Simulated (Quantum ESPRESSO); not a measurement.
K$_{2}$NaYF$_{6}$, space group I4/mmm (No. 139):

```
K2NaYF6
1.0
    0.00000     4.41370     4.54745
    4.41370     0.00000     4.54745
    4.41370     4.41370     0.00000
K Na Y F
2 1 1 6
Cartesian
  6.62055   6.62055   6.82118
  2.20685   2.20685   2.27373
  4.41370   4.41370   4.54745
  0.00000   0.00000   0.00000
  2.16068   4.41370   4.54745
  6.66672   4.41370   4.54745
  4.41370   2.16068   4.54745
  4.41370   6.66672   4.54745
  4.41370   4.41370   2.18287
  4.41370   4.41370   6.91203
```
The cell was made here from a computed Materials Project entry: strained by +2 % along the cube axis and by -1 % across it, atoms relaxed (PBE without dispersion, pw.x of a modified build of Quantum ESPRESSO, symmetry kept). The parent is K2NaYF6 in Fm-3m; whether this form has been observed was not checked. Stability against distortions was not tested. The run has no spin polarisation.

| site | Wyckoff letter | site symmetry |
|---|---|---|
| K | d | -4m2 |
| Na | b | 4/mmm |
| Y | a | 4/mmm |
| F1 | h | m2m |
| F2 | e | 4mm |

Cores are frozen. Against all-electron runs on small test molecules, this scheme's |Vzz| missed by −6 to +4 % (−29 % in KF) on F. Na, Y had no test against all-electron runs.

**Question.** Where does symmetry force the field gradient to vanish or to be axial, and what does PBE PAW (JTH datasets; density from pw.x of Quantum ESPRESSO, gradients reconstructed from it by a script) give?

**Answer.** 
| site | by symmetry | Vzz (a.u.) | η_Q |
|---|---|---|---|
| K | axial, η = 0 (an axis of order 3 or more) | under 0.02 | – |
| Na | axial, η = 0 (an axis of order 3 or more) | 0.068 | 0.00 |
| Y | axial, η = 0 (an axis of order 3 or more) | 0.161 | 0.00 |
| F1 | η is free | -0.028 | 0.54 |
| F2 | axial, η = 0 (an axis of order 3 or more) | 0.047 | 0.00 |
